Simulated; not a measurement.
# NMR crystallography of MoS2 with hydrogen replacing S: given against relaxed positions

Start: a supercell of MoS2 (space group P6_3/mmc) built from a structure deposited in the COD, with all atoms left at the host's positions.

```cif
data_Mo18HS35
_symmetry_space_group_name_H-M 'P3m1'
_symmetry_Int_Tables_number 156
_cell_length_a 9.5070
_cell_length_b 9.5070
_cell_length_c 12.3240
_cell_angle_alpha 90.000
_cell_angle_beta 90.000
_cell_angle_gamma 120.000
loop_
_atom_site_label
_atom_site_type_symbol
_atom_site_symmetry_multiplicity
_atom_site_Wyckoff_symbol
_atom_site_fract_x
_atom_site_fract_y
_atom_site_fract_z
Mo1 Mo 1 a 0.0000 0.0000 0.2500
Mo2 Mo 6 e 0.0000 0.3333 0.2500
Mo6 Mo 1 b 0.3333 0.6667 0.2500
Mo8 Mo 1 c 0.6667 0.3333 0.2500
Mo10 Mo 3 d 0.1111 0.8889 0.7500
Mo12 Mo 3 d 0.1111 0.5556 0.7500
Mo14 Mo 3 d 0.4444 0.2222 0.7500
H H 1 a 0.0000 0.0000 0.6230
S20 S 6 e 0.0000 0.3333 0.6230
S24 S 1 b 0.3333 0.6667 0.6230
S26 S 1 c 0.6667 0.3333 0.6230
S28 S 3 d 0.1111 0.8889 0.1230
S30 S 3 d 0.1111 0.5556 0.1230
S32 S 3 d 0.4444 0.2222 0.1230
S37 S 1 a 0.0000 0.0000 0.8770
S38 S 6 e 0.0000 0.3333 0.8770
S42 S 1 b 0.3333 0.6667 0.8770
S44 S 1 c 0.6667 0.3333 0.8770
S46 S 3 d 0.1111 0.8889 0.3770
S48 S 3 d 0.1111 0.5556 0.3770
S50 S 3 d 0.4444 0.2222 0.3770
```

One atom of each set is listed.

All values are calculated (DFT, PBE, plane waves and PAW, scalar-relativistic, 420 eV cutoff, Γ-centred 3×3×2 k-points, Fermi–Dirac smearing 0.01 eV, cell charge +1), not measured.

The largest force at the start is 1.7 eV/Å. Relaxing the ions at fixed cell moves them by 0.584 Å at most (atom 19, H) and 0.085 Å rms.

```csv
site,moved (Å),first shell before,first shell after,V_zz before (10²¹ V/m²),η before
Mo8,0.002,6 S at 2.41 Å,6 S at 2.40–2.41 Å,-7.32,0.00
Mo10,0.031,"5 S at 2.41 Å, 1 H at 2.41 Å","1 H at 2.05 Å, 5 S at 2.39–2.40 Å",-11.86,0.70
Mo12,0.052,6 S at 2.41 Å,6 S at 2.40–2.42 Å,-7.42,0.14
Mo14,0.030,6 S at 2.41 Å,6 S at 2.40–2.42 Å,-8.51,0.00
H,0.584,3 Mo at 2.41 Å,3 Mo at 2.05 Å,-0.040,0.00
S24,0.051,3 Mo at 2.41 Å,3 Mo at 2.41 Å,-5.24,0.00
S26,0.002,3 Mo at 2.41 Å,3 Mo at 2.42 Å,-5.50,0.00
S37,0.013,3 Mo at 2.41 Å,3 Mo at 2.40 Å,-4.75,0.00
S38,0.036,3 Mo at 2.41 Å,3 Mo at 2.39–2.42 Å,-6.15,0.51
S42,0.056,3 Mo at 2.41 Å,3 Mo at 2.40 Å,-5.23,0.00
```

Task: How do the gradients change?

Result: 

```tsv
site	V_zz after	η after	change of V_zz
Mo8	-7.43	0.00	-0.11
Mo10	-10.00	0.63	+1.86
Mo12	-7.17	0.25	+0.25
Mo14	-8.55	0.05	-0.04
H	-0.24	0.00	-0.20
S24	-5.11	0.00	+0.13
S26	-5.90	0.00	-0.40
S37	-4.77	0.00	-0.02
S38	-6.25	0.40	-0.10
S42	-5.62	0.00	-0.39
```

The largest change of V_zz is on Mo10, from -11.86 to -10.00. In per cent, |V_zz| changes by -16 to +2 on Mo, -2 to +7 on S (all sites that start above 2). The table leaves out 11 of the 21 sites, with |V_zz| up to 7.53; their tensors move by 0.30 at most along any direction. The statements above cover all sites. The host's own positions weren't relaxed first, so part of the change far from the defect can be the host's relaxation.

The run isn't spin-polarised, and a state with spin may lie lower. The defect repeats with the cell of 54 atoms, so it feels its images: sites between two images don't show the values beside a lone defect, and zeros or small values of η there can come from the images' arrangement. Mo and S carry a gradient in the pure host already, so the values there aren't the defect's effect alone. A uniform background compensates the cell's charge. The defect cell has no gap above 0.1 eV on its mesh, so the values can hang on the smearing and the k-mesh. Without spin–orbit coupling (the program notes it for Mo) the gradients can shift by some per cent, and by up to a factor of two, as the program warns.
Before: The neighbours have not yet relaxed around the defect (largest force 1.7 eV/Å), so a real crystal will differ.
After: The relaxation keeps the site symmetry 3m of the start, so the impurity can move only along its axis; a distortion that would localise the partly filled state isn't explored.

Cost: of two timed runs behind this (inputs of 54 atoms), the shorter needed 56 s of wall time and the longer 2.7 min, on 4 threads of Intel Xeon 6975P-C (Granite Rapids). Launch command: `dft run input.yaml --threads 4 --pin off --max-ram 8192MiB --backend cpu --events-out ev --progress --plain --runs-dir out`. The machines were shared, and the program was a development build.
